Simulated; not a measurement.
A starting guess for RbGdSe₂:

```yaml
crystal:
  lattice:
    - [2.12365, 1.22609, 7.89633]
    - [-2.12365, 1.22609, 7.89633]
    - [0.00000, -2.45218, 7.89633]
  atoms:
    - { symbol: Se, position: [0.23314, 0.23314, 0.23314] }
    - { symbol: Se, position: [0.76686, 0.76686, 0.76686] }
    - { symbol: Gd, position: [0.50000, 0.50000, 0.50000], spin: 7.0 }
    - { symbol: Rb, position: [0.00000, 0.00000, 0.00000] }
```

### Question
What pressure and largest force component does plane-wave PAW r²SCAN find here?

### Answer
0.6 GPa and 0.03 eV/Å.

### Question
Cell and atoms are relaxed under the start's symmetry. What changes?

### Answer
The volume grows by 1.7 % and the energy changes by -1 meV/atom; space group R-3m. Structure at the end of this first relaxation, on a coarse k-mesh:
```yaml
crystal:
  lattice:
    - [2.13470, 1.23247, 7.95078]
    - [-2.13470, 1.23247, 7.95078]
    - [0.00000, -2.46494, 7.95078]
  atoms:
    - { symbol: Se, position: [0.23249, 0.23249, 0.23249] }
    - { symbol: Se, position: [0.76751, 0.76751, 0.76751] }
    - { symbol: Gd, position: [0.50000, 0.50000, 0.50000] }
    - { symbol: Rb, position: [0.00000, 0.00000, 0.00000] }
```

The workflow started from an entry of the Crystallography Open Database (COD, 153 K). Its standing as an ambient phase is unchecked. The cell was relaxed with r²SCAN under the symmetry of its start; whether a distortion lowers the energy is not shown. The runs shown start from the moments given; the last run of the workflow is ferromagnetic, the only order run, not a proven ground state. The cell computed holds one magnetic atom, so no antiferromagnetic order was within reach. The 4f shell is in the valence, and the state reached may lie above the lowest one. No Hubbard U is applied. Scalar-relativistic: spin–orbit coupling is off unless named, which matters more the heavier the elements.

Potentials: the later of the program's two PAW sets.
